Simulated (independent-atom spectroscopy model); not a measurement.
Calculated: specular X-ray reflectivity by Parratt recursion with Névot-Croce roughness and Henke factors; no beam divergence or background; θ is the grazing angle of incidence, not 2θ. Photon energy 10000 eV (λ = 1.2398 Å).

Question: A film of Ti lies on SrTiO₃ (density 5.12 g/cm³, roughness 0.64 nm). What thickness, density and surface roughness give this curve?

(θ (°), log₁₀ R): (0.070, -0.02), (0.090, -0.02), (0.110, -0.03), (0.130, -0.03), (0.150, -0.04), (0.170, -0.05), (0.190, -0.07), (0.210, -0.11), (0.230, -0.24), (0.250, -0.48), (0.270, -1.16), (0.290, -1.10), (0.310, -1.60), (0.330, -1.60), (0.350, -1.65), (0.370, -2.04), (0.390, -2.10), (0.410, -2.03), (0.430, -2.28), (0.450, -2.58), (0.470, -2.46), (0.490, -2.48), (0.510, -2.79), (0.530, -2.96), (0.550, -2.81), (0.570, -2.87), (0.590, -3.20), (0.610, -3.31), (0.630, -3.15), (0.650, -3.22), (0.670, -3.56), (0.690, -3.66), (0.710, -3.48), (0.730, -3.54), (0.750, -3.89), (0.770, -4.02), (0.790, -3.81), (0.810, -3.84), (0.830, -4.18), (0.850, -4.38), (0.870, -4.14), (0.890, -4.13), (0.910, -4.46), (0.930, -4.75), (0.950, -4.48), (0.970, -4.42), (0.990, -4.71), (1.010, -5.12), (1.030, -4.84), (1.050, -4.72), (1.070, -4.96), (1.090, -5.47), (1.110, -5.22), (1.130, -5.02), (1.150, -5.20), (1.170, -5.77), (1.190, -5.65), (1.210, -5.34), (1.230, -5.45), (1.250, -6.00)

Answer: The curve was made with thickness 41.5 nm, density 4.24 g/cm³ and roughness 0.89 nm. In a fit the fringe spacing fixes the thickness, the fringe contrast the density (the film is lighter than the substrate, whose critical angle can dominate), and the decay at high angle the roughness. Three successive clear minima on this grid, from 1.01° to 1.17°, give λ/(2Δsin θ) ≈ 44 nm without a refraction correction.
